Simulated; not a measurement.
Input and command of a calculation (plane waves; scalar-relativistic PAW potentials unless the input names others):

```yaml
crystal:
  lattice:
    - [8.6628479632, 0.0, 0.0]
    - [-4.3314239816, 7.5022464053, 0.0]
    - [0.0, 0.0, 7.1268174655]
  atoms:
    - { symbol: Ba, position: [0.3366551108, 0.1683275554, 0.75] }
    - { symbol: Ba, position: [0.8316724446, 0.1683275554, 0.75] }
    - { symbol: Ba, position: [0.8316724446, 0.6633448892, 0.75] }
    - { symbol: Ba, position: [0.6633448892, 0.8316724446, 0.25] }
    - { symbol: Ba, position: [0.1683275554, 0.8316724446, 0.25] }
    - { symbol: Ba, position: [0.1683275554, 0.3366551108, 0.25] }
    - { symbol: Ca, position: [0.6666666667, 0.3333333333, 0.25] }
    - { symbol: Ca, position: [0.3333333333, 0.6666666667, 0.75] }
basis:
  ecutwfc: 420
kpoints:
  mp_grid: { grid: [0, 6, 6] }
hamiltonian:
  xc: pbe
scf:
  occupations: { method: gaussian, width: 0.1 }
  max_iter: 100
output:
  forces: true
  eigenvalues: true
  stress: true
```

```bash
dft run input.yaml --threads 2 --pin off --max-ram 5120MiB --backend cpu --events-out ev --progress --plain --runs-dir out
```

Task: What is wrong with this input?

Result: The program refuses it, because of a mesh with a zero (kpoints.mp_grid.grid: [6, 6, 6] → [0, 6, 6]). With the sound run's settings it is accepted.

Abridged log:
```
Error: invalid value for `kpoints.mp_grid.grid`: each dimension must be in 1..=255
```